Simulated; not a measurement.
HfB$_{2}$:
```
HfB2
1.0
   -1.69108     1.69108     3.11435
    1.69108    -1.69108     3.11435
    1.69108     1.69108    -3.11435
Hf B
1 2
Direct
  0.00000   0.00000   0.00000
  0.37505   0.37505   0.00000
  0.62495   0.62495   0.00000
```

Relaxed with PBEsol. Special points in fractions of this cell's reciprocal vectors: Γ (0.000, 0.000, 0.000); X (0.000, 0.000, 0.500); P (0.250, 0.250, 0.250); N (0.000, 0.500, 0.000); M (0.500, 0.500, -0.500); S (0.324, 0.676, -0.324); S0 (-0.324, 0.324, 0.324); R (-0.147, 0.147, 0.500); G (0.500, 0.500, -0.147).

List the band energies nearest the Fermi level at these points for plane-wave PAW PBEsol with spin–orbit coupling.

In eV from the Fermi level; about four levels below and three above (degenerate sets whole), none deeper than 8.9 eV; points with the same levels are listed once.

```csv
k,below,above
Γ,-0.38 -0.38 -0.31 -0.31,0.00 0.00 1.02 1.02
X,-1.69 -1.69 -0.51 -0.51,2.18 2.18 5.96 5.96
P,-3.72 -3.72 -3.36 -3.36,0.36 0.36 0.80 0.80
N,-2.44 -2.44 -1.35 -1.35,2.72 2.72 3.60 3.60
M,-0.68 -0.68 -0.39 -0.39,0.31 0.31 3.88 3.88
S,-2.16 -2.16 -0.86 -0.86,3.28 3.28 3.65 3.65
R,-2.76 -2.76 -1.26 -1.26,0.37 0.37 2.50 2.50
```

Space group I4/mmm (MoSi2 or CaC2 type). A made-up cell: these elements were put on the sites of a structure type; neither database checked (COD, Materials Project) lists it. COD files the formula under space group No. 191, so this cell is another polymorph or a model. Whether it is the stable phase at ambient conditions was not checked. The cell was relaxed with PBEsol under the symmetry of its start; of distortions, only those at the zone centre were tested. No spin polarisation was allowed.

Potentials: the earlier of the program's two PAW sets. The files were generated under PBE; for other functionals the program regenerates the frozen cores, and for LDA and PBEsol the local potential too.
